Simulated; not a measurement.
A starting guess for Zr:

```
CELL_PARAMETERS angstrom
      5.05984     0.00000     0.00000
     -2.52992     4.38195     0.00000
      0.00000     0.00000     3.09851
ATOMIC_POSITIONS crystal
  Zr 0.00000 0.00000 0.00000
  Zr 0.66667 0.33333 0.41667
  Zr 0.33333 0.66667 0.58333
```

**Question.** What pressure and largest force component does plane-wave PAW PBE find here?

**Answer.** 0.6 GPa and 0.52 eV/Å.

**Question.** Cell and atoms are relaxed under the start's symmetry. What changes?

**Answer.** The volume grows by 0.9 % and the energy changes by -56 meV/atom; the two inner atoms move almost onto one plane at half height, so the P-3m1 start ends at P6/mmm (the ω phase) to within the small offset left by the relaxation. Structure at the end of this first relaxation, on a coarse k-mesh:
```
CELL_PARAMETERS angstrom
      5.04588     0.00000     0.00000
     -2.52294     4.36986     0.00000
      0.00000     0.00000     3.14482
ATOMIC_POSITIONS crystal
  Zr 0.00000 0.00000 0.00000
  Zr 0.66667 0.33333 0.50044
  Zr 0.33333 0.66667 0.49956
```

This is a known high-pressure phase of the composition, computed here at zero pressure and temperature. The cell was relaxed with PBE under the symmetry of its start; its stability against distortions is not shown here. The run is not spin-polarised.

Potentials: the earlier of the program's two PAW sets.
